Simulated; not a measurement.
### Question
Each is relaxed and computed with plane-wave PAW r²SCAN. Which is the only metal?
A. SiO2, Pbcn (Si on 4c, O on 8d)
B. Y3Si5, P-62m (Y on 3f, Si on 2d, Si on 3g)
C. Y2CI2, P-3m1 (Y on 2d, C on 1a, I on 2d)
D. SiGe, wurtzite

### Answer
B, Y3Si5, P-62m (Y on 3f, Si on 2d, Si on 3g). Y3Si5: metal; SiO2: gap 6.75 eV (direct); Y2CI2: gap 0.85 eV (indirect); SiGe: gap 0.66 eV (indirect). Typed or built starts, not in the databases checked: Y3Si5, P-62m (Y on 3f, Si on 2d, Si on 3g). Not the usual ambient phase: SiO2, Pbcn (Si on 4c, O on 8d). Standing as an ambient phase not checked: Y2CI2, P-3m1 (Y on 2d, C on 1a, I on 2d); SiGe, wurtzite. Weakly bound layers, chains or molecules computed without a dispersion correction, so cells and soft constants are ill determined: Y2CI2, P-3m1 (Y on 2d, C on 1a, I on 2d). All cells were relaxed under the symmetry of their starts (and spin orders); stability against distortions was not tested throughout. Rows with no word on spin ran without spin polarisation. Scalar-relativistic: spin–orbit coupling is off unless named, which matters more the heavier the elements.

Potentials: the later of the program's two PAW sets.
